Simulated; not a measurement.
NbO₃:
```yaml
crystal:
  lattice:
    - [3.95129, 0.00000, 0.00000]
    - [0.00000, 3.95129, 0.00000]
    - [0.00000, 0.00000, 3.95129]
  atoms:
    - { symbol: Nb, position: [0.00000, 0.00000, 0.00000] }
    - { symbol: O, position: [0.00000, 0.50000, 0.00000] }
    - { symbol: O, position: [0.50000, 0.00000, 0.00000] }
    - { symbol: O, position: [0.00000, 0.00000, 0.50000] }
```
The run is spin-polarised; moments, atom by atom, in μB: 0.10 -0.22 -0.22 -0.22.

Relaxed with PBE. Special points in fractions of this cell's reciprocal vectors: Γ (0.000, 0.000, 0.000); X (0.000, 0.500, 0.000); M (0.500, 0.500, 0.000); R (0.500, 0.500, 0.500).

Problem. List the band energies nearest the Fermi level at these points for PBE (plane waves, PAW).

Solution. In eV from the Fermi level; about four levels below and three above (degenerate sets whole), none deeper than 8.9 eV; points with the same levels are listed once.

| k | below | above |
|---|---|---|
| Γ ↑ | -0.42 -0.42 -0.42 -0.30 -0.30 -0.30 | 2.34 2.34 2.34 |
| X ↑ | -1.45 -1.45 -0.66 -0.32 -0.32 | 2.39 4.89 4.89 |
| M ↑ | -2.05 -2.05 -1.08 -1.02 -1.02 | 0.58 4.91 4.91 |
| R ↑ | -4.01 -3.74 -3.74 -3.74 | 0.59 0.59 0.59 |
| Γ ↓ | -0.83 -0.83 -0.83 -0.57 -0.57 -0.57 | 2.41 2.41 2.41 |
| X ↓ | -1.68 -1.68 -1.05 -0.63 -0.63 | 2.46 4.80 4.80 |
| M ↓ | -2.32 -2.32 -1.39 -1.39 -1.21 | 0.13 4.83 4.83 |
| R ↓ | -4.12 -3.98 -3.98 -3.98 | 0.14 0.14 0.14 |

Space group Pm-3m (ReO3 type). The start of the workflow was typed in or built on a structure type; neither database checked (COD, Materials Project) lists it. Its standing as an ambient phase is unchecked. Symmetry was held in the PBE relaxation; whether a distortion lowers the energy is not shown. Spin order of the final state: ferrimagnetic, the only order run, not a proven ground state. The moment sits mainly on the three O atoms, with a small opposite one on Nb; orders that need a larger cell were not tried. The size of the moment depends strongly on the k-mesh: 0.57 μB per cell on the 10×10×10 mesh used here, 0.14 μB on 8×8×8 at nearly the same lattice constant. The splitting between ↑ and ↓ levels is therefore not shown to be converged. No Hubbard U is applied. Scalar-relativistic: spin–orbit coupling is off unless named, which matters more the heavier the elements.

Potentials: the earlier of the program's two PAW sets.
